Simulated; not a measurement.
An unnamed-code run. Input:

Unnamed-code input:
```yaml
crystal:
  lattice:
    - [3.8997429974, 0.0, 0.0]
    - [0.0, 3.8997429974, 0.0]
    - [0.0, 0.0, 3.8997429974]
  atoms:
    - { symbol: Tl, position: [0.0, 0.0, 0.0] }
    - { symbol: Cl, position: [0.5, 0.5, 0.5] }
kpoints:
  mp_grid: { grid: [7, 7, 7] }
  band_path:
    path:
      - [[0.0, 0.0, 0.0], [0.0, 0.5, 0.0], [0.5, 0.5, 0.0], [0.0, 0.0, 0.0], [0.5, 0.5, 0.5], [0.0, 0.5, 0.0]]  # Γ-X-M-Γ-R-X
      - [[0.5, 0.5, 0.5], [0.5, 0.5, 0.0]]  # R-M
      - [VBM, CBM]
    npoints: 18
basis: { xc_grid: 2 }
hamiltonian:
  xc: pbe
  pseudopotentials: { kind: paw }
scf:
  n_extra_bands: 8
  convergence: { dr2_threshold: 0.0000000001 }
  occupations: { method: fixed }
checkpoint: { write: static.run }
output:
  forces: true
  stress: true
  eigenvalues: true
  cutoff_correction: 700 eV
  dos:
    e_range: [-15.0, 12.0]
    de: 0.05
    nscf_kmesh: { grid: [11, 11, 11] }
    projected: { site_lists: { cell: [Cl, Tl] } }
```

Output (shortened):

```
Pseudopotentials: kind: paw
Pseudopotential: Tl, paw, valence charge 13
Pseudopotential: Cl, paw, valence charge 7
Functional definition: PBE
Crystal: 2 atoms, lattice volume = 59.307 Å³
Basis set: ecut = 420 eV, 1189 PW (Γ), exchange–correlation on 54×54×54 points (8 copies of the dense FFT grid, shifted against one another)
Bands: 18, of which v1, the nominal top of the filled ones, is band 10 counted from 1 (9 counted from 0)
Symmetry: 48 space group operations
Space group: Pm-3m (ITA 221), of the structure as read, at distance tolerance 3.9e-5 Å
k-points: 20 of 343
Initial wavefunctions: pseudopotential atomic-orbital guess
Eigensolver: davidson
Functional: x = pbe(κ = 0.804, μ = 0.2195149727645171), c = pbe(β = 0.06672455060314922)
SCF iter   1: F=—  HF=-12525.610234 eV  |F-HF|=—  |Δ(HF+E_count)|=         —  Δρ=4.09e-4  dr2=9.52e-5  ethr=1.77e-3  ⟨swp⟩=4.4  Hψ=1511  notcnv=0  defer=104
all-band conjugate gradients solve this SCF's bands
preconditioner: auto → none
SCF iter   2: F=—  HF=-12525.610142 eV  |F-HF|=—  |Δ(HF+E_count)|=   9.22e-5  Δρ=8.96e-4  dr2=9.18e-4  ethr=4.76e-7  ⟨swp⟩=3.0  Hψ=835  notcnv=0  defer=116
SCF iter   3: F=—  HF=-12525.609987 eV  |F-HF|=—  |Δ(HF+E_count)|=   1.55e-4  Δρ=5.88e-4  dr2=3.99e-4  ethr=4.76e-7  ⟨swp⟩=2.0  Hψ=494  notcnv=0  defer=96
SCF iter   4: F=—  HF=-12525.609903 eV  |F-HF|=—  |Δ(HF+E_count)|=   8.42e-5  Δρ=2.92e-4  dr2=9.68e-5  ethr=4.76e-7  ⟨swp⟩=2.0  Hψ=494  notcnv=0  defer=79
SCF iter   5: F=—  HF=-12525.609876 eV  |F-HF|=—  |Δ(HF+E_count)|=   2.68e-5  Δρ=1.12e-4  dr2=2.93e-6  ethr=4.76e-7  ⟨swp⟩=2.0  Hψ=394  notcnv=0  defer=69
SCF iter   6: F=—  HF=-12525.609987 eV  |F-HF|=—  |Δ(HF+E_count)|=   1.11e-4  Δρ=5.39e-4  dr2=3.24e-4  ethr=1.47e-8  ⟨swp⟩=3.0  Hψ=607  notcnv=0  defer=109
SCF iter   7: F=—  HF=-12525.609890 eV  |F-HF|=—  |Δ(HF+E_count)|=   9.70e-5  Δρ=8.13e-5  dr2=7.28e-6  ethr=1.47e-8  ⟨swp⟩=3.0  Hψ=554  notcnv=0  defer=66
SCF iter   8: F=—  HF=-12525.609889 eV  |F-HF|=—  |Δ(HF+E_count)|=   1.06e-6  Δρ=4.46e-5  dr2=2.24e-6  ethr=1.47e-8  ⟨swp⟩=1.8  Hψ=338  notcnv=0  defer=66
SCF iter  10: F=-12525.609893 eV  HF=-12525.609893 eV  |F-HF|=7.28e-12  |Δ(HF+E_count)|=   2.99e-8  Δρ=1.53e-7  dr2=8.35e-12  ethr=1.00e-12  ⟨swp⟩=10.0  Hψ=2516  notcnv=0
SCF 1 converged in 10 iterations: F = -12525.609893 eV  dr2 = 8.35e-12
NSCF: frozen V_eff on 20 k-points
NSCF: frozen V_eff on 20 k-points
NSCF: frozen V_eff on 20 k-points
NSCF: frozen V_eff on 7 k-points
NSCF: frozen V_eff on 5 k-points
NSCF: frozen V_eff on 20 k-points
NSCF: frozen V_eff on 2 k-points
NSCF: frozen V_eff on 8 k-points
NSCF: frozen V_eff on 5 k-points
NSCF: frozen V_eff on 5 k-points
NSCF: frozen V_eff on 129 k-points
NSCF: frozen V_eff on 56 k-points
SCF converged after 10 iterations
Free energy (F): -12525.609893 eV
Harris-Foulkes:  -12525.609893 eV  (|F-HF|=7.28e-12)
Internal energy: -12525.609893 eV  (E = F + TS)
E sigma→0 (E₀):  -12525.609893 eV
Estimated correction to a cutoff of 700 eV: -0.001410 eV
Fermi energy:    4.390319 eV
--- Per-component energies (eV) ---
  E_band       = -49.372755
  E_kinetic    = 491.700800
  E_local      = -1228.616245  (includes V_loc(G=0)·N_el)
  E_nonlocal   = 346.370445
  E_hartree    = 435.424723
  E_xc         = -338.115309
  E_vxc        = -263.992779  (∫ρ·V_xc dr)
  E_paw        = -10820.962573  (= ΣΔE_a)
  E_vpaw       = -265.684589  (= ΣTr[D̂ρ^β])
  E_aug_tail   = 0.000124  (compensation charges beyond the density's cutoff)
  E_ewald      = -1411.411857
  E_smearing   =  0.000000  (= −TS)
  E_closure    =  0.000000  (closes the sum)
  Σ components = -12525.609893   (vs F -12525.609893, Δ=0.00e0)
  [band-id]    e_kinetic+e_local+e_nonlocal+2·e_hartree+e_vxc+e_vpaw+e_augmentation_tail = -49.372800   (vs E_band -49.372755, Δ=-4.48e-5)
--- Forces (eV/Å), atoms counted from 1 ---
  atom   1  Tl     0.00000000     0.00000000     0.00000000
  atom   2  Cl     0.00000000     0.00000000     0.00000000
  max |Σ_I F_I| component: 0.0 eV/Å
--- Stress (GPa, compression-positive) ---
        0.000204       0.000000       0.000000
        0.000000       0.000204       0.000000
        0.000000       0.000000       0.000204
  P = ⅓ Tr σ = 0.0002 GPa (0.002 kbar)
  The stress holds the Pulay correction. Without it, at fixed plane waves, as pw.x and ABINIT print it: P = -0.0218 GPa
  The stress includes an estimate of the error left by incomplete SCF convergence (largest component 0.0001 GPa).
--- Band table (eV; the first three rows and the last of 20) ---
  k-point 0: bands = ["-8.9447", "-5.3149", "-5.3149", "-5.1032", "-5.1032", "-5.1032", "0.1012", "3.2340", "3.2340", "3.2340", "12.1627", "12.1627", "12.1627", "12.4517", "12.4517", "16.5509", "18.4281", "18.4281"]
  k-point 1: bands = ["-8.9065", "-5.3127", "-5.2859", "-5.1160", "-5.1160", "-5.1021", "-0.0386", "3.3023", "3.3023", "3.3663", "10.4538", "11.9590", "11.9590", "12.5787", "13.7040", "17.5700", "18.2931", "18.2931"]
  k-point 2: bands = ["-8.8178", "-5.3077", "-5.2224", "-5.1444", "-5.1444", "-5.0994", "-0.3433", "3.4627", "3.4627", "3.7847", "8.4766", "11.4971", "11.4971", "12.9340", "15.3961", "17.2274", "18.4311", "18.5317"]
  k-point 19: bands = ["-8.4997", "-5.2433", "-5.2433", "-5.2237", "-5.0592", "-5.0592", "1.9730", "2.7453", "2.7453", "2.7744", "7.4766", "7.4766", "7.9482", "16.4098", "16.7808", "16.7808", "21.0678", "21.0678"]
  band table: 18 of 18 bands, residual norms ≤ 1.0e-3 eV
```

Cost: about 10 core-seconds (a rough figure) on shared cores.

The cell was relaxed with PBE under the symmetry of its start. Spin–orbit coupling is left out wherever it is not named.

Potentials: the later of the program's two PAW sets.

The unnamed code is a plane-wave DFT program.
